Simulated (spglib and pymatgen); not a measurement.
Space group P-3m1 (No. 164); a = b = 4.529 Å, c = 7.210 Å, α = β = 90.00°, γ = 120.00°

| atom | site | symmetry | x | y | z |
|---|---|---|---|---|---|
| Ca | 1a | -3m. | 0.0000 | 0.0000 | 0.0000 |
| I | 2d | 3m. | 0.3333 | 0.6667 | 0.2443 |

Do the factor-group analysis of the Γ-point phonons.

Point group -3m, 3 atoms in the primitive cell, 9 modes. Γ = A1g + Eg + 2A2u + 2Eu. Acoustic: A2u + Eu. IR active: A2u + Eu. Raman active: A1g + Eg. Silent: none. (Labels as in phonopy's character tables, standard setting.)

The structure is the DFT-relaxed one (GGA, GGA+U or r2SCAN) of Materials Project entry mp-30031. Worked out with spglib and pymatgen to 0.01 Å.
